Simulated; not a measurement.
A relaxation computed with an electronic-structure code, from input to last step.

```yaml
crystal:
  lattice:
    - [2.8138576784, 1.6245814881, 4.869904906]
    - [-2.8138576784, 1.6245814881, 4.869904906]
    - [0.0, -3.2491629762, 4.869904906]
  atoms:
    - { symbol: Mo, position: [0.0004610397, 0.0004610397, 0.0004610397], spin: 0.16 }
    - { symbol: O, position: [0.906474148, 0.25305434, 0.6899964716], spin: -0.66 }
    - { symbol: O, position: [0.25305434, 0.6899964716, 0.906474148], spin: -0.66 }
    - { symbol: O, position: [0.6899964716, 0.906474148, 0.25305434], spin: -0.66 }
    - { symbol: F, position: [0.1288114348, 0.8242895377, 0.3587612278], spin: -0.39 }
    - { symbol: F, position: [0.8242895377, 0.3587612278, 0.1288114348], spin: -0.39 }
    - { symbol: F, position: [0.3587612278, 0.1288114348, 0.8242895377], spin: -0.39 }
basis:
  ecutwfc: 420
kpoints:
  mp_grid: { grid: [6, 6, 6] }
hamiltonian:
  xc: pbe
  dispersion: d3bj
scf:
  occupations: { method: gaussian, width: 0.02 }
output:
  forces: true
  stress: true
  eigenvalues: true
  populations: true
magnetization:
  spin_polarized: true
relax:
  adjacent_minimum: "off"
  f_tol: 0.025
  max_steps: 70
  cell: { stress_tol: 0.12 }
```

```bash
dft run input.yaml --threads 2 --pin off --max-ram 5120MiB --backend cpu --events-out ev --progress --plain --runs-dir out
```

The calculation used DFT PBE+D3(BJ), scalar-relativistic, plane waves, PAW.

Of 30 frames 10 are shown, positions in Å and forces in eV/Å; the SCF threshold varies from step to step. Steps run on the plane waves of an earlier cell, with a Pulay correction in the pressure. The basis is chosen afresh for the last frame, the zero of the energies, and can be on the way; energy and pressure step there, also at an unchanged geometry.

```xyz
7
Lattice="2.8139 1.6246 4.8699 -2.8139 1.6246 4.8699 0.0000 -3.2492 4.8699" Properties=species:S:1:pos:R:3:forces:R:3 pbc="T T T" step=1 free_energy_over_end_meV_per_atom=256.59 pressure_GPa=-2.80
Mo    0.0000    0.0000    0.0067    0.0000    0.0000    4.0030
O     1.8386   -0.3582    9.0070   -0.3480    0.4380   -0.3260
O    -1.2295   -1.4132    9.0070    0.5530    0.0830   -0.3260
O    -0.6091    1.7714    9.0070   -0.2050   -0.5200   -0.3260
F    -1.9570    0.3827    6.3886   -0.5350    0.6840   -1.0080
F     1.3099    1.5034    6.3886    0.8600    0.1210   -1.0080
F     0.6470   -1.8861    6.3886   -0.3250   -0.8060   -1.0080
7
Lattice="2.6995 1.5585 4.4698 -2.6995 1.5585 4.4698 0.0000 -3.1171 4.4698" Properties=species:S:1:pos:R:3:forces:R:3 pbc="T T T" step=4 free_energy_over_end_meV_per_atom=91.85 pressure_GPa=-0.83
Mo    0.0000    0.0000    0.2753    0.0000    0.0000    0.3420
O     1.7431   -0.3219    8.1781    0.3650   -0.5520   -0.0750
O    -1.1503   -1.3486    8.1781   -0.6610   -0.0400   -0.0750
O    -0.5928    1.6705    8.1781    0.2960    0.5920   -0.0750
F    -2.0360    0.1715    5.8630   -0.0980    0.0030   -0.0390
F     1.1665    1.6775    5.8630    0.0510    0.0830   -0.0390
F     0.8695   -1.8490    5.8630    0.0460   -0.0860   -0.0390
7
Lattice="2.7547 1.5904 4.9029 -2.7547 1.5904 4.9029 0.0000 -3.1808 4.9029" Properties=species:S:1:pos:R:3:forces:R:3 pbc="T T T" step=7 free_energy_over_end_meV_per_atom=30.99 pressure_GPa=0.74
Mo    0.0000    0.0000    0.5180    0.0000    0.0000   -0.1400
O     1.8796   -0.6257    8.9608   -0.0540    0.0020   -0.0750
O    -1.4817   -1.3150    8.9608    0.0290    0.0460   -0.0750
O    -0.3980    1.9407    8.9608    0.0250   -0.0480   -0.0750
F    -2.1072    0.1364    6.3686    0.0840   -0.1830    0.1220
F     1.1717    1.7567    6.3686   -0.2000    0.0190    0.1220
F     0.9355   -1.8931    6.3686    0.1160    0.1640    0.1220
7
Lattice="2.6500 1.5300 5.1519 -2.6500 1.5300 5.1519 0.0000 -3.0600 5.1519" Properties=species:S:1:pos:R:3:forces:R:3 pbc="T T T" step=11 free_energy_over_end_meV_per_atom=20.41 pressure_GPa=-0.87
Mo    0.0000    0.0000    0.5326    0.0000    0.0000   -0.5800
O     1.5229   -0.9084    9.4419    0.2430   -0.1870    0.1640
O    -1.5481   -0.8647    9.4419   -0.2830   -0.1170    0.1640
O     0.0252    1.7731    9.4419    0.0400    0.3040    0.1640
F    -1.9810    0.1030    6.6700   -0.0260    0.0880    0.0290
F     1.0797    1.6641    6.6700    0.0900   -0.0210    0.0290
F     0.9013   -1.7671    6.6700   -0.0630   -0.0670    0.0290
7
Lattice="2.6331 1.5202 5.1695 -2.6331 1.5202 5.1695 0.0000 -3.0405 5.1695" Properties=species:S:1:pos:R:3:forces:R:3 pbc="T T T" step=14 free_energy_over_end_meV_per_atom=12.12 pressure_GPa=-0.46
Mo    0.0000    0.0000    0.5225    0.0000    0.0000    0.0420
O     1.4253   -1.1556    9.4545    0.0240   -0.0660    0.1110
O    -1.7134   -0.6566    9.4545   -0.0690    0.0120    0.1110
O     0.2881    1.8122    9.4545    0.0450    0.0540    0.1110
F    -1.9448    0.1282    6.7165   -0.0390    0.0900   -0.1250
F     1.0834    1.6201    6.7165    0.0970   -0.0110   -0.1250
F     0.8614   -1.7483    6.7165   -0.0580   -0.0790   -0.1250
7
Lattice="2.6321 1.5197 5.2377 -2.6321 1.5197 5.2377 0.0000 -3.0393 5.2377" Properties=species:S:1:pos:R:3:forces:R:3 pbc="T T T" step=17 free_energy_over_end_meV_per_atom=8.35 pressure_GPa=-0.12
Mo    0.0000    0.0000    0.5318    0.0000    0.0000   -0.1030
O     1.3771   -1.4090    9.6028    0.0470   -0.0240   -0.0370
O    -1.9088   -0.4881    9.6028   -0.0440   -0.0290   -0.0370
O     0.5317    1.8972    9.6028   -0.0030    0.0520   -0.0370
F    -1.8654    0.1682    6.7806    0.0120   -0.0150    0.0710
F     1.0784    1.5314    6.7806   -0.0190   -0.0030    0.0710
F     0.7870   -1.6996    6.7806    0.0070    0.0180    0.0710
7
Lattice="2.5971 1.4994 5.2244 -2.5971 1.4994 5.2244 0.0000 -2.9989 5.2244" Properties=species:S:1:pos:R:3:forces:R:3 pbc="T T T" step=20 free_energy_over_end_meV_per_atom=5.30 pressure_GPa=-0.06
Mo    0.0000    0.0000    0.5302    0.0000    0.0000   -0.0310
O     1.3417   -1.4963    9.5694    0.0140   -0.0030    0.0130
O    -1.9667   -0.4138    9.5694   -0.0090   -0.0110    0.0130
O     0.6250    1.9101    9.5694   -0.0050    0.0140    0.0130
F    -1.7990    0.1703    6.7725   -0.0040    0.0010   -0.0030
F     1.0470    1.4729    6.7725    0.0030    0.0030   -0.0030
F     0.7521   -1.6431    6.7725    0.0010   -0.0040   -0.0030
7
Lattice="2.5632 1.4799 5.3498 -2.5632 1.4799 5.3498 0.0000 -2.9597 5.3498" Properties=species:S:1:pos:R:3:forces:R:3 pbc="T T T" step=24 free_energy_over_end_meV_per_atom=1.53 pressure_GPa=-0.13
Mo    0.0000    0.0000    0.5383    0.0000    0.0000   -0.0310
O     1.3096   -1.4886    9.8256   -0.0050    0.0000    0.0060
O    -1.9440   -0.3898    9.8256    0.0030    0.0050    0.0060
O     0.6344    1.8785    9.8256    0.0030   -0.0050    0.0060
F    -1.7736    0.1497    6.9101    0.0060   -0.0180    0.0050
F     1.0165    1.4611    6.9101   -0.0190    0.0040    0.0050
F     0.7572   -1.6108    6.9101    0.0130    0.0140    0.0050
7
Lattice="2.5377 1.4651 5.3631 -2.5377 1.4651 5.3631 0.0000 -2.9303 5.3631" Properties=species:S:1:pos:R:3:forces:R:3 pbc="T T T" step=27 free_energy_over_end_meV_per_atom=0.08 pressure_GPa=-0.01
Mo    0.0000    0.0000    0.5388    0.0000    0.0000    0.0020
O     1.2834   -1.4693    9.8534    0.0000    0.0000    0.0010
O    -1.9142   -0.3769    9.8534    0.0000    0.0000    0.0010
O     0.6307    1.8461    9.8534    0.0000    0.0000    0.0010
F    -1.7564    0.1297    6.9243   -0.0010    0.0010   -0.0010
F     0.9905    1.4562    6.9243    0.0010    0.0000   -0.0010
F     0.7659   -1.5859    6.9243   -0.0010   -0.0010   -0.0010
7
Lattice="2.5167 1.4530 5.4020 -2.5167 1.4530 5.4020 0.0000 -2.9060 5.4020" Properties=species:S:1:pos:R:3:forces:R:3 pbc="T T T" step=30 free_energy_over_end_meV_per_atom=0.00 pressure_GPa=-0.03
Mo    0.0000    0.0000    0.5413    0.0000    0.0000    0.0000
O     1.2627   -1.4564    9.9330   -0.0010    0.0000    0.0000
O    -1.8926   -0.3653    9.9330    0.0000    0.0010    0.0000
O     0.6299    1.8217    9.9330    0.0010   -0.0010    0.0000
F    -1.7383    0.1172    6.9668    0.0010    0.0000   -0.0010
F     0.9706    1.4468    6.9668    0.0000   -0.0010   -0.0010
F     0.7677   -1.5640    6.9668    0.0000    0.0010   -0.0010
```

Time: 10 min on 2 threads of Arm Neoverse V2, with other jobs on the host, peak memory 0.59 GiB.